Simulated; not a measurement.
The cell whose phonons are given is a generated cell of MoRu: the first start was made by placing the elements on the sites of a structure type, and the end was not matched to a known phase here, so it may be hypothetical.

Phonons of a relaxed structure of MoRu by density-functional perturbation theory (low response-accuracy setting, no LO–TO term) at Γ and zone-boundary points with q components 0 or ½ of the primitive reciprocal vectors. Level of theory: PBE (plane waves to 420 eV, PAW, scalar-relativistic). Γ-centred k-mesh 12×12×10, Fermi–Dirac smearing 0.05 eV. The values are rounded to 5 cm⁻¹; in metals and narrow-gap cells they move by 10 % and more with mesh and smearing.

```xyz
4
Lattice="4.3262 0.0000 0.0000 -2.1631 3.7466 0.0000 0.0000 0.0000 4.9066" Properties=species:S:1:pos:R:3 pbc="T T T"
Ru     0.0000     2.4977     1.2267
Ru     2.1631     1.2489     3.6800
Mo     0.0000     2.4977     3.6800
Mo     2.1631     1.2489     1.2267
```

Space group P6₃/mmc (No. 194).

Q: Are there soft modes? Where, and how strong?

A: It is dynamically unstable: imaginary modes at Γ (185i cm⁻¹), M (½, 0, 0) (135i cm⁻¹), A (0, 0, ½) (45i cm⁻¹). At L (½, 0, ½) the lowest modes are only weakly imaginary (10i cm⁻¹), too small to be sure of.

Q: Give the phonon wavenumbers.

A: 
```csv
q,wavenumbers (cm⁻¹; i marks imaginary)
Γ,"185i, 75i (×2), 0 (×3), 145, 205, 235 (×2), 250 (×2)"
"M (½, 0, 0)","135i, 80i, 60i, 45, 130, 150, 160, 185 (×2), 190 (×3)"
"A (0, 0, ½)","45i (×4), 175 (×2), 195 (×2), 250 (×4)"
"L (½, 0, ½)","10i (×2), 145 (×2), 165 (×2), 190 (×2), 195 (×4)"
```

Q: The atoms are displaced along the most unstable mode at Γ (largest move 0.15 Å) and cell and atoms are relaxed. What results?

A: The pattern moves Ru by 0.67, Mo by 1.00 (largest amplitude of each element, relative to the largest of all) and lowers the symmetry to P-3m1 (No. 164) in a cell of 4 atoms. On relaxation it does not go back: it reaches P-3m1 (No. 164), 0.41 eV/atom below the parent; volume -9.7 %.

Space group P-3m1 (No. 164); a = b = 3.836 Å, c = 5.633 Å, α = β = 90.00°, γ = 120.00°

```tsv
atom	site	symmetry	x	y	z
Ru	2d	3m.	0.3333	0.6667	0.1552
Mo	2d	3m.	0.6667	0.3333	0.3491
```

The calculations were run without spin polarisation, so magnetic order was not tested.
